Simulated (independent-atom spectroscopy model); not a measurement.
**Angle-resolved photoemission from 1.2 nm Ti on Al₂O₃**

Calculated: angle-resolved photoelectron peak ratio of a uniform film on a substrate, with effective attenuation lengths from TPP-2M inelastic mean free paths (nominal band gaps) corrected for elastic scattering by the single-scattering albedo, Dirac-Hartree-Slater cross sections, magic-angle geometry in the dipole approximation. Angles are from the surface normal. Film Ti (4.44 g/cm³) on Al₂O₃ (3.95 g/cm³), photon energy 1486.7 eV, peaks Ti 2p3/2 (film) and O 1s (substrate).

Attenuation lengths: 1.84 nm for the film peak in the film, 1.72 nm for the substrate peak in the film and 2.06 nm in the substrate.

The ratio is R = R∞·[1 − exp(−d/(L_f cos θ))]/exp(−d/(L_s cos θ)), with L_f and L_s the first two lengths and R∞ = 1.246 the ratio of the bulk signals, which holds the third.

```csv
emission angle (°),film/substrate ratio
0,1.20
10,1.23
20,1.31
30,1.48
40,1.78
45,2.02
50,2.36
55,2.86
```
